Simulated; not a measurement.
Relaxed-ion elastic tensor of TaS₂ (CdI2 type, P-3m1) in GPa (Voigt order), plane-wave PAW r²SCAN+D4; density 6.88 g/cm³, 19.71 Å³ per atom.

|  | 1 | 2 | 3 | 4 | 5 | 6 |
|---|---|---|---|---|---|---|
| 1 | 173 | 37.9 | 9.5 | -4.9 | 0.0 | 0.0 |
| 2 | 37.9 | 173 | 9.5 | 4.9 | 0.0 | 0.0 |
| 3 | 9.5 | 9.5 | 39.1 | 0.0 | 0.0 | 0.0 |
| 4 | -4.9 | 4.9 | 0.0 | 12.1 | 0.0 | 0.0 |
| 5 | 0.0 | 0.0 | 0.0 | 0.0 | 12.1 | -4.9 |
| 6 | 0.0 | 0.0 | 0.0 | 0.0 | -4.9 | 67.7 |

**Question.** Is the crystal mechanically stable?

**Answer.** Yes: the smallest eigenvalue of C is 11.6 GPa.

**Question.** Work out the Voigt, Reuss and Hill averages.

**Answer.** K_V = 55.5, K_R = 32.1, K_H = 43.8; G_V = 40.3, G_R = 20.6, G_H = 30.4 GPa.

**Question.** Give Young's modulus, Poisson's ratio, Pugh's ratio and the universal anisotropy index.

**Answer.** E = 9KG/(3K + G) = 74.2 GPa; ν = 0.22; K/G = 1.44 (brittle by the Pugh limit of 1.75); A_U = 5G_V/G_R + K_V/K_R − 6 = 5.50.

**Question.** Estimate the sound speeds and the Debye temperature.

**Answer.** v_l = √((K + 4G/3)/ρ) = 3500 m/s, v_t = √(G/ρ) = 2100 m/s, mean 2330 m/s; Θ = (h/k)(3n/4πV)^(1/3) v_m = 256 K.

**Question.** Solve the Christoffel equation for the three sound speeds along x, y, z.

**Answer.** Eigenvalues of C_ijkl n_j n_l equal ρv². In km/s, slowest first: x 1.30, 3.15, 5.02; y 1.32, 3.14, 5.02; z 1.32, 1.32, 2.38.

**Question.** How much does each axis shrink under pressure?

**Answer.** Linear compressibilities β_i = Σ_j S_ij (j = 1 to 3): x 3.7, y 3.7, z 24 per TPa.

Symmetry was held in the r²SCAN+D4 relaxation; of distortions, only those at the zone centre were tested. The run is not spin-polarised. As this level gives no gap, shear constants depend on the k-mesh and smearing (Fermi–Dirac, 0.1 eV here). Scalar-relativistic: spin–orbit coupling is off unless named, which matters more the heavier the elements.

Potentials: the later of the program's two PAW sets.
